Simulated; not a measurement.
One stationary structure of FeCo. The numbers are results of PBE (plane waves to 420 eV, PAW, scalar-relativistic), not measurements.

```
CELL_PARAMETERS angstrom
      2.84493     0.00000     0.00000
      0.00000     2.84493     0.00000
      0.00000     0.00000     2.84493
ATOMIC_POSITIONS crystal
  Fe 0.50000 0.50000 0.50000
  Co 0.00000 0.00000 0.00000
```

**Question.** Find the space group and the Wyckoff positions (tolerance 0.01 Å).

**Answer.** Space group Pm-3m (No. 221); a = b = c = 2.845 Å, α = β = γ = 90.00°

```csv
atom,site,symmetry,x,y,z
Fe,1b,m-3m,0.5000,0.5000,0.5000
Co,1a,m-3m,0.0000,0.0000,0.0000
```

This is the CsCl type.

**Question.** Give the shortest distances between elements (the closest pairs, up to four, under 3.6 Å).

**Answer.** Co–Fe 2.46 Å; Fe–Fe 2.84 Å; Co–Co 2.84 Å.

The volume per atom is 11.51 Å³ and the density comes out as 8.28 g/cm³. The band gap comes out as zero (metallic) and the density of states at the Fermi level is about 0.69 states/eV/atom (0.05 eV Fermi–Dirac broadening, 16×16×16 k-mesh). The magnetic moment is net 2.27 μB/atom, ferromagnetic.

Spin state reached: ferromagnetic (net 2.27 μB/atom), from parallel starting moments; other spin orders were not run from this start.

The run could not lose the symmetry of its start; a randomly shaken copy of 4 atoms returns to this structure.
